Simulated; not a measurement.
CsI (CsCl type, Pm-3m) at seven volumes, LDA in a plane-wave PAW code, scaled uniformly. One row is withheld.

```csv
V (Å³/atom),P (GPa),gap on the k-mesh (eV)
38.795,2.04,3.60
40.074,1.23,3.68
41.353,0.56,3.74
42.632,0.00,3.80
43.911,-0.47,3.82
45.190,?,?
46.469,-1.17,3.61
```

### Question
Fit the shown pressures and predict the withheld one.

### Answer
P = (3/2)B₀(x^(7/2) − x^(5/2))[1 + (3/4)(B′ − 4)(x − 1)] with x = (V₀/V)^(2/3). Least squares on the six rows gives V₀ = 42.629 Å³/atom, B₀ = 17.0 GPa, B′ = 5.17. At V = 45.190, x = 0.9619 and P = -0.85 GPa. The run itself gave -0.85 GPa.

### Question
Do the same for the gap.

### Answer
A parabola in y = ln(V/V₀) gives E_g = 3.80 + (0.1)y + (-24)y² eV; at y = 0.0583 that is 3.72 eV. The run gave 3.71 eV, but the closeness is partly luck: the gap rises steadily up to 43.911 Å³/atom and then falls steeply, which points to a change of band edge. A parabola only smooths over such a kink.

The cell was relaxed with LDA under the symmetry of its start. Spin–orbit coupling is left out wherever it is not named.

Potentials: the later of the program's two PAW sets.
